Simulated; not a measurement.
Input and command of a calculation (plane waves; scalar-relativistic PAW potentials unless the input names others):

```yaml
crystal:
  lattice:
    - [3.5625458198, 0.0, 0.0]
    - [-1.7812729099, 3.085255182, 0.0]
    - [0.0, 0.0, 13.0359553444]
  atoms:
    - { symbol: Zr, position: [0.0, 0.0, 0.0] }
    - { symbol: S, position: [0.6666666667, 0.3333333333, 0.1257950136] }
    - { symbol: Zr, position: [0.3333333333, 0.6666666667, 0.25] }
    - { symbol: S, position: [0.6666666667, 0.3333333333, 0.3742049864] }
    - { symbol: Zr, position: [0.0, 0.0, 0.5] }
    - { symbol: S, position: [0.3333333333, 0.6666666667, 0.6257950136] }
    - { symbol: Zr, position: [0.6666666667, 0.3333333333, 0.75] }
    - { symbol: S, position: [0.3333333333, 0.6666666667, 0.8742049864] }
basis:
  ecutwfc: 420
  xc_grid: 1
kpoints:
  mp_grid: { grid: [21, 21, 6] }
hamiltonian:
  xc: pbe
scf:
  occupations: { method: gaussian, width: 0.1 }
output:
  forces: true
  eigenvalues: true
  stress: true
```

```bash
dft run input.yaml --threads 1 --pin off --max-ram 2560MiB --backend cpu --events-out ev --progress --plain --runs-dir out
```

Abridged log:
```
Pseudopotentials: kind: paw
Pseudopotential: Zr, paw, valence charge 12, recommended cutoff 420 eV (normal)
Pseudopotential: S, paw, valence charge 6, recommended cutoff 420 eV (normal)
Functional definition: PBE
Crystal: 8 atoms, lattice volume = 143.283 Å³
Basis set: ecut = 420 eV, 2749 PW (Γ)
Bands: 44, of which v1, the nominal top of the filled ones, is band 36 counted from 1 (35 counted from 0)
Symmetry: 24 space group operations
Space group: P63/mmc (ITA 194), of the structure as read, at distance tolerance 5.2e-5 Å
k-points: 192 of 2646
Initial density: superposition of atomic densities (neutral atoms: chi_scale 0, normalization atom), corrected by the library's trained network
Initial wavefunctions: pseudopotential atomic-orbital guess
Functional: x = pbe(κ = 0.804, μ = 0.21951497), c = pbe(β = 0.06672455)
SCF iter   1: F=—  HF=-20354.754644 eV  |F-HF|=—  |Δ(HF+E_count)|=         —  Δρ=5.12e-3  dr2=3.67e-2  ethr=1.77e-3  ⟨swp⟩=5.3  Hψ=31981  notcnv=0
SCF iter   2: F=—  HF=-20354.747429 eV  |F-HF|=—  |Δ(HF+E_count)|=   7.22e-3  Δρ=2.88e-3  dr2=1.13e-2  ethr=5.09e-5  ⟨swp⟩=1.2  Hψ=10031  notcnv=0  defer=1
SCF iter   3: F=—  HF=-20354.747630 eV  |F-HF|=—  |Δ(HF+E_count)|=   2.01e-4  Δρ=4.14e-4  dr2=3.22e-4  ethr=1.57e-5  ⟨swp⟩=2.9  Hψ=14896  notcnv=0  defer=1
SCF iter   4: F=—  HF=-20354.747635 eV  |F-HF|=—  |Δ(HF+E_count)|=   4.97e-6  Δρ=9.42e-5  dr2=1.43e-5  ethr=4.48e-7  ⟨swp⟩=2.5  Hψ=12229  notcnv=0  defer=1
SCF iter   5: F=—  HF=-20354.747634 eV  |F-HF|=—  |Δ(HF+E_count)|=   1.66e-6  Δρ=2.98e-5  dr2=1.36e-6  ethr=1.99e-8  ⟨swp⟩=2.5  Hψ=14418  notcnv=0  defer=5
SCF iter   6: F=-20354.747633 eV  HF=-20354.747633 eV  |F-HF|=1.92e-8  |Δ(HF+E_count)|=   3.95e-8  Δρ=5.33e-6  dr2=6.65e-8  ethr=1.39e-10  ⟨swp⟩=7.5  Hψ=41372  notcnv=0
SCF 1 converged in 6 iterations: F = -20354.747633 eV  dr2 = 6.65e-8
SCF converged after 6 iterations
Free energy (F): -20354.747633 eV
Harris-Foulkes:  -20354.747633 eV  (|F-HF|=1.92e-8)
Internal energy: -20354.723588 eV  (E = F + TS)
E sigma→0 (E₀):  -20354.735611 eV
Entropy (-TS):   -0.024046 eV (-3.006 meV/atom)
Fermi energy:    14.714753 eV
--- Forces (eV/Å), atoms counted from 1 ---
  atom   1  Zr     0.00000000     0.00000000     0.00000000
  atom   2  S      0.00000000     0.00000000     0.00997692
  atom   3  Zr     0.00000000     0.00000000     0.00000000
  atom   4  S      0.00000000     0.00000000    -0.00997692
  atom   5  Zr     0.00000000     0.00000000     0.00000000
  atom   6  S      0.00000000     0.00000000     0.00997692
  atom   7  Zr     0.00000000     0.00000000     0.00000000
  atom   8  S      0.00000000     0.00000000    -0.00997692
--- Stress (GPa, compression-positive) ---
       -0.010416       0.000000       0.000000
        0.000000      -0.010416       0.000000
        0.000000       0.000000      -0.097265
  P = ⅓ Tr σ = -0.0394 GPa (-0.394 kbar)
```

Apart from outputs and empty bands, the input differs from a reference run on usual settings in basis.xc_grid: not typed → 1. The reference, at the same geometry (not necessarily relaxed), gave pressure -0.04 GPa, largest force 0.011 eV/Å, no gap on the mesh. This run converged in 6 SCF iterations (reference: 6) with an energy at zero smearing 0.01 meV/atom above the reference's, pressure -0.04 GPa, largest force 0.010 eV/Å, no gap on the mesh.

The run took 30 s on 1 thread of Intel(R) Xeon(R) 6975P-C (Granite Rapids) (shared host), peak memory 1 GiB.